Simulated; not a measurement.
An input for a plane-wave PAW code:

```yaml
crystal:
  lattice:
    - [4.4401518117, 0.0, 0.0]
    - [0.0, 4.4401518117, 0.0]
    - [0.0, 0.0, 4.4401518117]
  atoms:
    - { symbol: Pa, position: [0.0, 0.5, 0.5], spin: 0.05 }
    - { symbol: Pa, position: [0.5, 0.5, 0.0], spin: 0.05 }
    - { symbol: Pa, position: [0.5, 0.0, 0.5], spin: 0.05 }
    - { symbol: Pt, position: [0.0, 0.0, 0.0] }
basis:
  ecutwfc: 420
  ecutrho_ratio: 4
kpoints:
  mp_grid: { grid: [8, 8, 8] }
  band_path:
    path:
      - [[0.0, 0.0, 0.0], [0.0, 0.5, 0.0], [0.5, 0.5, 0.0], [0.0, 0.0, 0.0], [0.5, 0.5, 0.5], [0.0, 0.5, 0.0]]
      - [[0.5, 0.5, 0.5], [0.5, 0.5, 0.0]]
    npoints: 14
hamiltonian:
  xc: pbesol
scf:
  occupations: { method: gaussian, width: 0.05 }
  lower_state_search: "off"
  n_extra_bands: 44
output:
  forces: true
  stress: true
  eigenvalues: true
  populations: true
  hubbard: { sites: [{ species: Pa, l: f }] }
  dos: { projected: true, de: 0.02, nscf_kmesh: { grid: [12, 12, 12] } }
  bader: false
magnetization:
  spin_polarized: true
checkpoint:
  read: start.run
```

The folder start.run holds the converged state of an earlier run on the same cell; the run starts from that state's density and uses only the symmetry operations that the state has.

The cell came from substitution into a structure type; no database entry of this phase was matched, which doesn't show that none exists.

Output, machine lines left out:

```
scf.n_extra_bands = 44 over 29 filled bands (N_el = 57.0): the run solves 73 bands
Pseudopotentials: kind: paw
Pseudopotential: Pa, paw, valence charge 13, recommended cutoff 420 eV (normal), Pa.paw
Pseudopotential: Pt, paw, valence charge 18, recommended cutoff 420 eV (normal), Pt.paw
Crystal: 4 atoms, lattice volume = 87.537 Å³
Basis set: ecut = 420 eV, 1743 PW (Γ), exchange–correlation on 60×60×60 points (8 copies of the dense FFT grid, shifted against one another)
Bands: 73, of which v1, the nominal top of the filled ones, is band 29 counted from 1 (28 counted from 0)
Symmetry: 48 space group operations
Space group: Pm-3m (ITA 221), of the structure as read, at distance tolerance 4.4e-5 Å
Magnetic group: BNS 221.92 (UNI 1594), of the structure as read, at distance tolerance 4.4e-5 Å
k-points: 35 of 512
Initial density: read from a saved state, or passed on in memory by an earlier SCF of this step, an earlier step, the calling program or the single point that the run made first
Starting moments: Σ|m| = 0.15 μB on 3 of 4 sites; this step starts from the density that it was given
Initial wavefunctions: pseudopotential atomic-orbital guess
Functional: x = pbesol(κ = 0.804, μ = 0.12346), c = pbesol(β = 0.046)
iter 1 solved again at ethr=4.35e-9 eV; its pass at ethr=3.10e-3 eV (dr2=2.48e-6 eV) is discarded
```

```
SCF iter   1: F=—  HF=-52785.143687 eV  |F-HF|=—  |Δ(HF+E_count)|=         —  Δρ=2.33e-6 (↑2.33e-6 ↓2.03e-6)  dr2=2.32e-8  dr2_m=2.65e-11  M=0.000 μB ∫|m|=0.000 μB
SCF iter   2: F=-52785.143688 eV  HF=-52785.143688 eV  |F-HF|=3.57e-9  |Δ(HF+E_count)|=   9.62e-7  Δρ=1.18e-6 (↑1.18e-6 ↓9.78e-7)  dr2=4.55e-9  dr2_m=1.98e-11  M=0.000 μB ∫|m|=0.000 μB
```

```
SCF 1 converged in 2 iterations: F = -52785.143688 eV  dr2 = 4.55e-9
NSCF: frozen V_eff on 86 k-points
NSCF: frozen V_eff on 84 k-points
SCF converged after 2 iterations
Magnetization: 0.0000 μB (28.5000 up, 28.5000 down)
Absolute magnetization: 0.0000 μB (∫|ρ↑−ρ↓|, with the PAW one-centre terms)
Per-site moments (μB) at R_I (Å): [(0.00000, 1.29511), (0.00000, 1.29511), (0.00000, 1.29511), (0.00000, 1.29511)]
Free energy (F): -52785.143688 eV
E sigma→0 (E₀):  -52785.138836 eV
Entropy (-TS):   -0.009703 eV (-2.426 meV/atom)
Fermi energy:    21.127229 eV
--- Forces (eV/Å), atoms counted from 1 ---
  atom   1  Pa     0.00000000     0.00000000     0.00000000
  atom   2  Pa     0.00000000     0.00000000     0.00000000
  atom   3  Pa     0.00000000     0.00000000     0.00000000
  atom   4  Pt     0.00000000     0.00000000     0.00000000
--- Stress (GPa, compression-positive) ---
        0.025004       0.000000       0.000000
        0.000000       0.025004       0.000000
        0.000000       0.000000       0.025004
  P = ⅓ Tr σ = 0.0250 GPa (0.250 kbar)
--- Löwdin populations: 4 sites ---
  site symbol       q [e]    m [muB]
     0     Pa     13.1993     0.0000
     1     Pa     13.1993     0.0000
     2     Pa     13.1993     0.0000
     3     Pt     17.2773     0.0000
--- Occupation matrices: 3 shells (Löwdin-built; ε = 2.00e-2, provisional) ---
  Pa0 f_5F up     Tr n = 0.8645  λ = 0.076 0.097 0.097 0.114 0.157 0.162 0.162
  Pa0 f_5F dn     Tr n = 0.8645  λ = 0.076 0.097 0.097 0.114 0.157 0.162 0.162
  Pa1 f_5F up     Tr n = 0.8645  λ = 0.076 0.097 0.097 0.114 0.157 0.162 0.162
  Pa1 f_5F dn     Tr n = 0.8645  λ = 0.076 0.097 0.097 0.114 0.157 0.162 0.162
  Pa2 f_5F up     Tr n = 0.8645  λ = 0.076 0.097 0.097 0.114 0.157 0.162 0.162
  Pa2 f_5F dn     Tr n = 0.8645  λ = 0.076 0.097 0.097 0.114 0.157 0.162 0.162
```

In short (PBEsol): pressure 0.0 GPa, gap on the mesh zero (metallic), no spin moment left.

It took roughly 100 core-seconds on a shared host.

Total energies depend on the potentials used, so only differences within one code and one set of settings carry meaning.

Scalar-relativistic only: spin–orbit splittings of the heavy atoms' levels are missing. The starting moments died out; a magnetic state reached from other starts isn't excluded.
